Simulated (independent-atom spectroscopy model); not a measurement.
X-ray reflectivity of LiNbO₃ / AlN / CdTe / GaAs

Model calculation of the specular X-ray reflectivity by Parratt recursion with Névot-Croce roughness and Henke factors; no beam divergence or background; θ is the grazing angle of incidence, not 2θ. Photon energy 8047.8 eV; layers from the top.

```csv
layer,density (g/cm³),thickness (nm),roughness of its top (nm)
LiNbO₃,4.52,6.13,0.18
AlN,2.78,42.5,0.22
CdTe,5.62,3.73,0.22
GaAs,5.32,substrate,0.61
```

```csv
θ (°),log₁₀ R
0.07,-0.01
0.09,-0.01
0.11,-0.01
0.13,-0.02
0.15,-0.02
0.17,-0.02
0.19,-0.03
0.21,-0.04
0.23,-0.05
0.25,-0.39
0.27,-0.14
0.29,-0.62
0.31,-0.29
0.33,-1.37
0.35,-0.88
0.37,-0.79
0.39,-1.18
0.41,-1.54
0.43,-1.19
0.45,-1.21
0.47,-1.62
0.49,-1.92
0.51,-1.57
0.53,-1.57
0.55,-1.98
0.57,-2.48
0.59,-2.02
0.61,-1.94
0.63,-2.31
0.65,-3.24
0.67,-2.53
0.69,-2.32
0.71,-2.65
0.73,-4.19
0.75,-2.95
0.77,-2.64
0.79,-2.93
0.81,-4.63
0.83,-3.12
0.85,-2.77
0.87,-2.97
0.89,-3.90
0.91,-3.28
0.93,-2.83
0.95,-2.88
0.97,-3.38
0.99,-3.53
1.01,-2.99
1.03,-2.88
1.05,-3.13
1.07,-3.60
1.09,-3.28
1.11,-3.01
1.13,-3.08
1.15,-3.47
1.17,-3.67
1.19,-3.30
1.21,-3.20
1.23,-3.42
1.25,-3.91
```

The reflectivity stays below one half from 0.33° on. Away from its ends the grid shows 13 minima deeper than 0.02 in log₁₀ R, and log₁₀ R is -3.9 at 1.25°.
